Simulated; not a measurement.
The start is a relaxed CoO cell, doubled along one cell vector, shaken by Gaussian noise of σ = 0.08 Å a coordinate. A full variable-cell relaxation at zero pressure is run with PBEsol (plane waves to 420 eV, PAW, scalar-relativistic). The first steps use a coarse 9×8×4 k-mesh.

Starting cell:
```
CELL_PARAMETERS angstrom
      2.62986     0.00000     0.00000
      0.00000     2.74799     0.00000
      0.00000     0.00000     5.63081
ATOMIC_POSITIONS crystal
  Co 0.47669 0.99475 0.25121
  Co 0.46303 0.03737 0.77267
  O  0.94838 0.51312 0.25519
  O  0.97319 0.51532 0.73943
```
Spin-polarised start, with parallel moments on Co.

```json
{
  "largest_initial_force": "about 0.9 eV/Å, on Co1 (atoms numbered as listed)",
  "energy_released": "0.02 eV/atom",
  "relative_to_the_parent": "It relaxes back to the parent, Pmmm (No. 47)",
  "Shortest distances (start → end)": "The closest pairs of elements (up to four, under 3.6 Å), start → end: Co–O 1.81 → 1.90 Å; Co–Co 2.63 → 2.63 Å; O–O 2.63 → 2.63 Å",
  "optimiser_moves": "12"
}
```

The end point of the relaxation:

```cif
data_CoO
_chemical_formula_sum 'Co1 O1'
_space_group_name_H-M_alt 'Pmmm'
_space_group_IT_number 47
_space_group_name_Hall '-P 2 2'
_cell_length_a 2.62966
_cell_length_b 2.74823
_cell_length_c 2.81515
_cell_angle_alpha 90.000
_cell_angle_beta 90.000
_cell_angle_gamma 90.000
loop_
_atom_site_label
_atom_site_type_symbol
_atom_site_symmetry_multiplicity
_atom_site_Wyckoff_symbol
_atom_site_fract_x
_atom_site_fract_y
_atom_site_fract_z
_atom_site_occupancy
Co1 Co 1 c 0.00000 0.00000 0.50000 1
O1 O 1 h 0.50000 0.50000 0.50000 1
```
(The calculation used a cell of 4 atoms; values per cell refer to that cell.)

Final values are on a 18×17×8 k-mesh of the relaxed cell. Spin state reached: ferromagnetic (net 1.07 μB/atom), from parallel starting moments; other spin orders were not run from this start. Real CoO is an antiferromagnetic insulator. No Hubbard U is applied. A magnetic insulating state can be missed without it.

The relaxed structure here is a generated cell of CoO: the first start was made by placing the elements on the sites of a structure type, and the end was not matched to a known phase here, so it may be hypothetical. Known forms of CoO include space group No. 225.
